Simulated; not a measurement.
SiRu (P2_13), relaxed with HSE06 (plane waves, PAW): a = b = c = 4.6837 Å, α = β = γ = 90.00°.

| Property | Value |
|---|---|
| gap (eV) | 0.75 |
| B₀ by P(V) fit (GPa) | 241 |

Problem. The same phase is relaxed and computed with LDA in the same code. What are the cell and these values now?

Solution. a = 4.6638 Å, b = 4.6638 Å, c = 4.6638 Å, α = 90.00°, β = 90.00°, γ = 90.00°.

- gap (eV): 0.22
- B₀ by P(V) fit (GPa): 237

All cells were relaxed under the symmetry of their starts (and spin orders); stability against distortions was not tested throughout. Rows with no word on spin ran without spin polarisation. Spin–orbit coupling is left out wherever it is not named.

Potentials: the later of the program's two PAW sets.

The program is a plane-wave DFT code.
